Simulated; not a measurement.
## Sc3Ga: relaxation

The command:

```bash
dft run input.yaml --threads 2 --pin off --max-ram 3584MiB --backend cpu --events-out ev --progress --plain --runs-dir out
```

input.yaml:

```yaml
crystal:
  lattice:
    - [5.359013, 0.0, 0.0]
    - [0.0, 5.359013, 0.0]
    - [0.0, 0.0, 5.359013]
  atoms:
    - { symbol: Ga, position: [0.0, 0.0, 0.0] }
    - { symbol: Ga, position: [0.5, 0.5, 0.5] }
    - { symbol: Sc, position: [0.25, 0.0, 0.5] }
    - { symbol: Sc, position: [0.5, 0.75, 0.0] }
    - { symbol: Sc, position: [0.75, 0.0, 0.5] }
    - { symbol: Sc, position: [0.5, 0.25, 0.0] }
    - { symbol: Sc, position: [0.0, 0.5, 0.75] }
    - { symbol: Sc, position: [0.0, 0.5, 0.25] }
  symmetry: { tolerance: 0.0003 }
kpoints:
  mp_grid: { grid: [5, 5, 5], shift: [0, 0, 0] }
magnetization:
  spin_polarized: false
scf:
  occupations: { method: gaussian, width: 0.0111 }
  lower_state_search: "off"
hamiltonian:
  pseudopotentials: { kind: paw }
  xc: pbe
basis:
  ecutwfc: 420
  fft_grid_basis: typed
relax:
  max_steps: 80
  cell: { p_target: 20.0 }
output:
  forces: true
  stress: true
  eigenvalues: true
  bader: true
  populations: true
  elf: true
  write_potential: true
  volumetric_format: npy
  dos:
    e_range: [-12, 8]
    de: 0.05
    projected: { site_lists: { Ga: [Ga], Sc: [Sc] } }
checkpoint:
  read: saved_state
```

Origin of the cell: a known structure type with other elements, at an estimated volume, so it need not be a known compound.

The saved state is a converged single point of the same cell.

Steps («new basis» is an SCF on plane waves selected anew at the same cell):

```csv
step,ΔH (meV/atom),max force component (eV/Å),P (GPa),volume (Å³),SCF iterations,step was
1,0.0,0.000,7.42,153.91,6,accepted
2,-80.7,0.000,24.94,132.48,6,accepted
3,-89.2,0.000,19.32,137.88,6,accepted
4,-89.4,0.000,19.97,137.21,6,accepted
5,-88.9,0.000,19.97,137.21,6,new basis
```

The starting structure.

Space group Pm-3n (No. 223); the run's cell has a = 5.359 Å, b = 5.359 Å, c = 5.359 Å, α = 90.00°, β = 90.00°, γ = 90.00°. Shortest distances: Sc–Sc 2.68 Å, Ga–Sc 3.00 Å.

After:

Space group Pm-3n (No. 223); the run's cell has a = 5.158 Å, b = 5.158 Å, c = 5.158 Å, α = 90.00°, β = 90.00°, γ = 90.00°. Shortest distances: Sc–Sc 2.58 Å, Ga–Sc 2.88 Å.

```xyz
8
Lattice="5.1577 0.0000 0.0000 0.0000 5.1577 0.0000 0.0000 0.0000 5.1577" Properties=species:S:1:pos:R:3 pbc="T T T"
Ga    0.0000    0.0000    0.0000
Ga    2.5789    2.5789    2.5789
Sc    1.2894    0.0000    2.5789
Sc    2.5789    3.8683    0.0000
Sc    3.8683    0.0000    2.5789
Sc    2.5789    1.2894    0.0000
Sc    0.0000    2.5789    3.8683
Sc    0.0000    2.5789    1.2894
```

| Property | Result |
| --- | --- |
| Enthalpy lowered by | 88.9 meV/atom |
| Volume change | -10.85 % |
| Final pressure | 19.97 GPa |
| Relaxation steps listed | 5 |
| Gap on the mesh | none (metal) |

Caveats: the relaxation held the start's symmetry, so the end may be a saddle point.

Time: 48 s on 2 threads of Arm Neoverse V2 (shared host), peak memory 0.48 GiB, from a saved density.
